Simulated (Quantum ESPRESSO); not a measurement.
¹¹⁹Sn Mössbauer quadrupole splitting in Cs2SnF6

```yaml
crystal:
  lattice:
    - [6.36745, 0.00000, 0.00000]
    - [-3.18373, 5.51438, 0.00000]
    - [0.00000, 0.00000, 4.90392]
  atoms:
    - { symbol: Cs, position: [0.66667, 0.33333, 0.70786] }
    - { symbol: Cs, position: [0.33333, 0.66667, 0.29214] }
    - { symbol: Sn, position: [0.00000, 0.00000, 0.00000] }
    - { symbol: F, position: [0.84837, 0.15163, 0.22307] }
    - { symbol: F, position: [0.15163, 0.84837, 0.77693] }
    - { symbol: F, position: [0.84837, 0.69675, 0.22307] }
    - { symbol: F, position: [0.15163, 0.30325, 0.77693] }
    - { symbol: F, position: [0.30325, 0.15163, 0.22307] }
    - { symbol: F, position: [0.69675, 0.84837, 0.77693] }
```
The cell was made here from a computed Materials Project entry: strained by -2 % along the unique axis and by +1 % across it, atoms relaxed (PBE without dispersion, pw.x of a modified build of Quantum ESPRESSO, symmetry kept). The parent is Cs2SnF6 in P-3m1; whether this form has been observed was not checked. Stability against distortions was not tested.

Cores are frozen. Against all-electron runs on small test molecules, this scheme's |Vzz| missed by −6 to +4 % (−29 % in KF) on F. Sn had no test against all-electron runs. Spin–orbit coupling is left out, a limit on Sn.

**Question.** Which quadrupole splittings follow from a PBE PAW density (pw.x of Quantum ESPRESSO, JTH datasets) with the all-electron reconstruction of Petrilli and co-workers (22.5 Ha, k-mesh 4×4×5 through Γ), with |Q| = 0.132 barn for the excited I = 3/2 Mössbauer level and E_γ = 23.875 keV? Use Δ = ½|eQVzz|(1 + η²/3)^½ c/E_γ, as seen without magnetic splitting.

**Answer.** 
```csv
site,Vzz (10²¹ V/m²),η,Δ (mm/s)
Sn (atom 3),3.35,0.00,0.28
```
